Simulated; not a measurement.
FeS2:
```cif
data_Fe2S4
_chemical_formula_sum 'Fe2 S4'
_space_group_name_H-M_alt 'Pnnm'
_space_group_IT_number 58
_space_group_name_Hall '-P 2 2n'
_cell_length_a 4.41504
_cell_length_b 5.41780
_cell_length_c 3.40053
_cell_angle_alpha 90.000
_cell_angle_beta 90.000
_cell_angle_gamma 90.000
loop_
_space_group_symop_operation_xyz
  'x, y, z'
  '-x, -y, -z'
  '-x, -y, z'
  'x, y, -z'
  'x+1/2, -y+1/2, -z+1/2'
  '-x+1/2, y+1/2, z+1/2'
  '-x+1/2, y+1/2, -z+1/2'
  'x+1/2, -y+1/2, z+1/2'
loop_
_atom_site_label
_atom_site_type_symbol
_atom_site_symmetry_multiplicity
_atom_site_Wyckoff_symbol
_atom_site_fract_x
_atom_site_fract_y
_atom_site_fract_z
_atom_site_occupancy
Fe1 Fe 2 a 0.00000 0.00000 0.00000 1
S1 S 4 g 0.19298 0.38322 0.00000 1
```

Relaxed at zero pressure with DFT-HSE06 with PAW potentials.

Q: The volume is lowered by 3 % and shape and atoms relax at that volume. What pressure results, and how do the axes share the change?

A: 4.4 GPa; a -0.9 %, b -1.0 %, c -1.1 %; the energy rises by 5 meV/atom.

Q: Give the new structure.

A: 
Space group Pnnm (No. 58); a = 4.3736 Å, b = 5.3654 Å, c = 3.3623 Å, α = β = γ = 90.00°

| atom | site | symmetry | x | y | z |
|---|---|---|---|---|---|
| Fe | 2a | ..2/m | 0.0000 | 0.0000 | 0.0000 |
| S | 4g | ..m | 0.1937 | 0.3823 | 0.0000 |

The phase is kept; no other phase was compared at this pressure.

The cell was relaxed with HSE06 under the symmetry of its start. The workflow began spin-polarised and lost its moments.

Potentials: the later of the program's two PAW sets.
